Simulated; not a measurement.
Q: CaZn$_{2}$As$_{2}$ in space group P-3m1 (No. 164; Ca on 1a, Zn on 2d, As on 2d) is relaxed with PBEsol (plane waves, PAW). What lattice parameters of the conventional cell result?

A: a = 4.120 Å, c = 6.906 Å.

Q: Give the free coordinates with the occupied sites.

A: In one choice of origin and axes:

| atom | site | symmetry | x | y | z |
|---|---|---|---|---|---|
| Ca | 1a | -3m. | 0.0000 | 0.0000 | 0.0000 |
| Zn | 2d | 3m. | 0.6667 | 0.3333 | 0.3692 |
| As | 2d | 3m. | 0.3333 | 0.6667 | 0.2573 |

Q: Is it a metal or does it have a gap at this level?

A: A gap of 0.45 eV.

The first step of the workflow began from a Materials Project structure, measured or hypothetical; the Crystallography Open Database files this formula in space group No. 164, but the cells were not matched. Its standing as an ambient phase is unchecked. The cell was relaxed with PBEsol under the symmetry of its start; whether a distortion lowers the energy is not shown. Spin–orbit coupling is left out wherever it is not named.

Potentials: the later of the program's two PAW sets.
